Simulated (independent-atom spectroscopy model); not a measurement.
Simulated: specular X-ray reflectivity by Parratt recursion with Névot-Croce roughness and Henke factors; no beam divergence or background; θ is the grazing angle of incidence, not 2θ. Photon energy 10000 eV (λ = 1.2398 Å).

Question: A film of ZrO₂ lies on SiO₂ (density 2.2 g/cm³, roughness 0.62 nm). What thickness, density and surface roughness give this curve?

(θ (°), log₁₀ R): (0.070, -0.01), (0.090, -0.01), (0.110, -0.01), (0.130, -0.01), (0.150, -0.02), (0.170, -0.02), (0.190, -0.03), (0.210, -0.04), (0.230, -0.05), (0.250, -0.09), (0.270, -0.72), (0.290, -0.85), (0.310, -0.94), (0.330, -1.27), (0.350, -1.53), (0.370, -1.32), (0.390, -2.24), (0.410, -1.69), (0.430, -1.74), (0.450, -2.69), (0.470, -2.00), (0.490, -2.02), (0.510, -2.93), (0.530, -2.37), (0.550, -2.24), (0.570, -2.93), (0.590, -2.84), (0.610, -2.46), (0.630, -2.86), (0.650, -3.47), (0.670, -2.76), (0.690, -2.86), (0.710, -3.78), (0.730, -3.18), (0.750, -2.96), (0.770, -3.48), (0.790, -3.84), (0.810, -3.20), (0.830, -3.35), (0.850, -4.32)

Answer: The curve was made with thickness 48.1 nm, density 5.45 g/cm³ and roughness 0.69 nm. In a fit the fringe spacing fixes the thickness, the fringe contrast, and the critical angle where the film's is the higher one, the density, and the decay at high angle the roughness. Three successive clear minima on this grid, from 0.65° to 0.79°, give λ/(2Δsin θ) ≈ 51 nm without a refraction correction.
